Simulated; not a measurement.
MgPd₅:
```
CELL_PARAMETERS angstrom
      2.40007     1.38568     4.54686
     -2.40007     1.38568     4.54686
      0.00000    -2.77136     4.54686
ATOMIC_POSITIONS crystal
  Mg 0.00000 0.00000 0.00000
  Pd 0.50000 0.83210 0.16790
  Pd 0.16790 0.50000 0.83210
  Pd 0.83210 0.16790 0.50000
  Pd 0.33203 0.33203 0.33203
  Pd 0.66797 0.66797 0.66797
```

Relaxed with r²SCAN. Special points in fractions of this cell's reciprocal vectors: Γ (0.000, 0.000, 0.000); T (0.500, 0.500, 0.500); H2 (0.771, 0.229, 0.500); H0 (0.500, -0.229, 0.229); L (0.500, 0.000, 0.000); S0 (0.364, -0.364, 0.000); S2 (0.636, 0.000, 0.364); F (0.500, 0.000, 0.500).

Problem. List the band energies nearest the Fermi level at these points for r²SCAN in a plane-wave PAW code.

Solution. In eV from the Fermi level; about four levels below and three above (degenerate sets whole), none deeper than 8.9 eV; points with the same levels are listed once.

```json
[
 {"k": "Γ", "below": "-0.80 -0.80 -0.21 -0.21 -0.13", "above": "0.86 5.21 5.21"},
 {"k": "T", "below": "-0.55 -0.55 -0.47 -0.47 -0.28", "above": "5.06 5.06 5.62"},
 {"k": "H2", "below": "-0.86 -0.61 -0.38 -0.34", "above": "0.05 0.12 0.37"},
 {"k": "L", "below": "-0.65 -0.47 -0.17 -0.16", "above": "0.12 2.08 2.62"},
 {"k": "S0", "below": "-0.41 -0.24 -0.23 0.00", "above": "2.06 2.44 6.74"},
 {"k": "F", "below": "-0.56 -0.37 -0.09 -0.07", "above": "0.11 1.37 2.30"}
]
```

Space group R32. The workflow started from a Materials Project entry (that database holds measured and hypothetical structures alike); the Crystallography Open Database copy checked does not list it. With Mg and Pd taken as one species the cell has the higher symmetry P6_3/mmc, so it may be an ordered model of a mixed-site phase. Its standing as an ambient phase is unchecked. The cell was relaxed with r²SCAN under the symmetry of its start; whether a distortion lowers the energy is not shown. The run is not spin-polarised. Scalar-relativistic: spin–orbit coupling is off unless named, which matters more the heavier the elements.

Potentials: the later of the program's two PAW sets.
